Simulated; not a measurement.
LiPS₃ in space group C2/m (No. 12; Pearson symbol mS20) at seven volumes, r²SCAN in a plane-wave PAW code, shape and atoms relaxed at each. One row is withheld.

```tsv
V (Å³/atom)	P (GPa)	gap on the k-mesh (eV)
19.335	2.38	2.09
19.972	1.39	2.10
20.610	0.61	2.12
21.247	0.00	2.14
21.884	-0.46	2.16
22.522	-0.79	2.17
23.159	?	?
```

Fit the shown pressures and predict the withheld one.

P = (3/2)B₀(x^(7/2) − x^(5/2))[1 + (3/4)(B′ − 4)(x − 1)] with x = (V₀/V)^(2/3). Least squares on the six rows gives V₀ = 21.254 Å³/atom, B₀ = 17.4 GPa, B′ = 8.03. At V = 23.159, x = 0.9444 and P = -1.05 GPa. The run itself gave -1.00 GPa.

Do the same for the gap.

A parabola in y = ln(V/V₀) gives E_g = 2.14 + (0.6)y + (0)y² eV; at y = 0.0858 that is 2.19 eV. The run gave 2.17 eV.

The workflow started from an entry of the Crystallography Open Database (COD). Its standing as an ambient phase is unchecked. The cell was relaxed with r²SCAN under the symmetry of its start; its stability against distortions is not shown here.

Potentials: the later of the program's two PAW sets.
